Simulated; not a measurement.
# TiC (rock salt): energy against volume

TiC (rock salt)

```cif
data_CTi
_chemical_formula_sum 'Ti1 C1'
_space_group_name_H-M_alt 'P 1'
_space_group_IT_number 1
_cell_length_a 3.03578
_cell_length_b 3.03578
_cell_length_c 3.03578
_cell_angle_alpha 60.000
_cell_angle_beta 60.000
_cell_angle_gamma 60.000
loop_
_space_group_symop_operation_xyz
  'x, y, z'
loop_
_atom_site_label
_atom_site_type_symbol
_atom_site_fract_x
_atom_site_fract_y
_atom_site_fract_z
_atom_site_occupancy
Ti1 Ti 0.00000 0.00000 0.00000 1
C1 C 0.50000 0.50000 0.50000 1
```

The volume is varied about the relaxed value V₀ at fixed cell shape. Symmetry pins the atoms to their sites.

Level of theory: PBEsol (plane waves to 420 eV, PAW, scalar-relativistic). k mesh 19×19×19 (Γ-centred), Fermi-Dirac smearing 0.05 eV. Energies are smeared free energies. Stress and pressure are positive under compression. The relaxation of TiC began in Pnma and ended in Fm-3m (rock salt). TiC is run without spin polarisation. TiC was relaxed with its symmetry unable to fall. The zero of ΔE is the relaxed starting cell.

```
V/V₀   ΔE (meV/atom)  P (GPa)
-----  -------------  -------
0.840            282     65.8
0.872            170     48.0
0.904             90     33.0
0.936             38     20.2
0.968              9      9.3
1.000              0      0.0
1.032              8     -7.9
1.064             30    -14.6
1.096             65    -20.4
1.128            110    -25.3
1.160            164    -29.4
```

Read from the data:

```
Property                                                  Value
-------------------------------------------------  ------------
Pressure at the smallest volume                        65.8 GPa
Energy cost of the largest compression             282 meV/atom
Energy cost of the largest expansion               164 meV/atom
Bulk modulus B₀ (third-order Birch-Murnaghan fit)       267 GPa
Pressure derivative B₀′ (fit)                               4.0
Equilibrium volume of the fit                      9.89 Å³/atom
Pressure for 5 % compression (fit)                     15.2 GPa
```

(A scan under strain: stresses follow from slopes of the energy per volume, elastic moduli from its curvatures.)
